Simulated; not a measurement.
input.yaml:

```yaml
crystal:
  lattice:
    - [-1.5904121115, 2.2649242456, 4.7712305717]
    - [1.5904121115, -2.2649242456, 4.7712305717]
    - [1.5904121115, 2.2649242456, -4.7712305717]
  atoms:
    - { symbol: Cm, position: [0.0, 0.0, 0.0], spin: 7.0 }
    - { symbol: Al, position: [0.64667, 0.64667, 0.0] }
    - { symbol: Al, position: [0.35333, 0.35333, 0.0] }
basis:
  ecutwfc: 420
  ecutrho_ratio: 4
kpoints:
  mp_grid: { grid: [8, 8, 8] }
hamiltonian:
  xc: pbesol
scf:
  occupations: { method: gaussian, width: 0.05 }
output:
  forces: true
  stress: true
  eigenvalues: true
  populations: true
magnetization:
  spin_polarized: true
```

The cell came from substitution into a structure type; no database entry of this phase was matched, which doesn't show that none exists.

Task: Predict the main results.

Result: Pressure -3.2 GPa, gap on the mesh zero (metallic), site spin moments Cm 6.70 μB, largest force component 0.742 eV/Å (PBEsol, scalar-relativistic).

What the program printed, in part:

```
Pseudopotentials: kind: paw
Pseudopotential: Cm, paw, valence charge 18, recommended cutoff 420 eV (normal), Cm.paw
Pseudopotential: Al, paw, valence charge 3, recommended cutoff 420 eV (normal), Al.paw
Crystal: 3 atoms, lattice volume = 68.747 Å³
Basis set: ecut = 420 eV, 1345 PW (Γ), FFT grids on a1+a3, a2+a3, a3, exchange–correlation on 64×48×80 points (8 copies of the dense FFT grid, shifted against one another)
Bands: 20, of which v1, the nominal top of the filled ones, is band 12 counted from 1 (11 counted from 0)
Symmetry: 8 space group operations
Space group: Immm (ITA 71), of the structure as read, at distance tolerance 4.1e-5 Å
Magnetic group: BNS 71.533 (UNI 631), of the structure as read, at distance tolerance 4.1e-5 Å
k-points: 95 of 512
Initial density: superposition of atomic densities (chi_scale 0.1, normalization cell)
Starting moments: Σ|m| = 7 μB on 1 of 3 sites
Initial wavefunctions: pseudopotential atomic-orbital guess
Functional: x = pbesol(κ = 0.804, μ = 0.12346), c = pbesol(β = 0.046)
```

SCF trace (energy estimate counted from the last row):
| iteration | ΔE (eV) | density residual (eV) | M (μB) |
| --- | --- | --- | --- |
| 1 | -0.342 | 1.07e0 | 6.889 |
| 2 | -0.197 | 6.16e-1 | 6.916 |
| 3 | -1.6e-03 | 1.08e-2 | 7.009 |
| 4 | 4.3e-04 | 2.10e-3 | 7.025 |
| 5 | 6.3e-05 | 8.00e-5 | 7.027 |
| 6 | 6.0e-06 | 7.14e-6 | 7.027 |
| 7 | 0.000 | 1.86e-7 | 7.027 |
| 8 | 0.000 | 1.95e-8 | 7.027 |
| 9 | 0.000 | 6.48e-10 | 7.027 |

```
SCF 1 converged in 9 iterations: F = -17042.698670 eV  dr2 = 6.48e-10
SCF converged after 9 iterations
Magnetization: 7.0267 μB (15.5133 up, 8.4867 down)
Absolute magnetization: 7.1480 μB (∫|ρ↑−ρ↓|, with the PAW one-centre terms)
Per-site moments (μB) at R_I (Å): [(6.70329, 1.27929), (-0.01071, 1.15466), (-0.01071, 1.15466)]
Free energy (F): -17042.698670 eV
E sigma→0 (E₀):  -17042.697335 eV
Entropy (-TS):   -0.002671 eV (-0.890 meV/atom)
Fermi energy:    10.153884 eV
--- Per-component energies (eV) ---
  E_band       = -24.518868
  E_kinetic    = 401.865575
  E_local      = -2436.477951  (includes V_loc(G=0)·N_el)
  E_nonlocal   = 802.878263
  E_hartree    = 970.181002
  E_xc         = -252.816949
  E_vxc        = -249.079717  (∫ρ·V_xc dr)
  E_paw        = -14614.114026  (= ΣΔE_a)
  E_vpaw       = -484.066818  (= ΣTr[D̂ρ^β])
  E_aug_tail   = -0.000003  (compensation charges beyond the density's cutoff)
  E_ewald      = -1914.501827
  E_core_change = 0.289917  (= ΣΔE_core)
  E_smearing   = -0.002671  (= −TS)
--- Forces (eV/Å), atoms counted from 1 ---
  atom   1  Cm     0.00000000     0.00000000     0.00000000
  atom   2  Al     0.00000000     0.00000000     0.74200264
  atom   3  Al     0.00000000     0.00000000    -0.74200264
--- Stress (GPa, compression-positive) ---
       -2.234927       0.000000       0.000000
        0.000000      -1.053517       0.000000
        0.000000       0.000000      -6.263878
  P = ⅓ Tr σ = -3.1841 GPa (-31.841 kbar)
--- Band table (eV; the first three rows and the last of 190) ---
  k-point 0 ↑: bands = ["-41.4606", "-11.5558", "-11.5091", "-10.6959", "1.5938", "6.7529", "6.8346", "7.1630", "7.1658", "7.4584", "7.5251", "7.5339", "7.6898", "8.3677", "8.8230", "8.8627", "12.4451", "12.7041", "13.9627", "14.9020"]
  k-point 1 ↑: bands = ["-41.4493", "-11.5257", "-11.4918", "-10.9591", "2.0486", "6.7361", "6.9364", "7.1879", "7.2097", "7.4420", "7.4660", "7.4803", "7.6716", "7.9715", "9.4723", "9.7038", "11.3479", "12.2129", "13.3107", "14.6626"]
  k-point 2 ↑: bands = ["-41.4217", "-11.5424", "-11.4530", "-11.4430", "3.2181", "6.6281", "6.9924", "7.2638", "7.2882", "7.3452", "7.3750", "7.4427", "7.8609", "8.1487", "9.5147", "9.7843", "10.8052", "11.8120", "13.4334", "13.8143"]
  k-point 94 ↓: bands = ["-37.8584", "-8.9911", "-8.9357", "-7.9445", "3.2625", "4.0713", "9.2331", "9.5818", "10.6822", "10.7177", "10.8238", "11.1595", "11.2370", "11.2439", "11.3970", "11.4583", "11.6366", "13.4632", "15.2347", "16.0302"]
--- Löwdin populations: 3 sites ---
  site symbol       q [e]    m [muB]
     0     Cm     18.2682     7.1083
     1     Al      2.8292    -0.0405
     2     Al      2.8292    -0.0405
```

Absolute energies hang on the potentials; compare differences alone.

Without a U the 5f levels of Cm lie too near the Fermi level, so their share of the states there, and what hangs on it, is overstated. For elements this heavy, spin–orbit coupling would shift levels and gaps; it isn't included here. Site moments are of spin, integrated over atomic spheres. No antiparallel order was tried. The k-mesh is coarse, so small energy differences aren't converged.

Timing: the PBEsol single point behind this (3 atoms in its input) took 9.4 s of wall time on 4 threads (processor not recorded). The program was a development build.
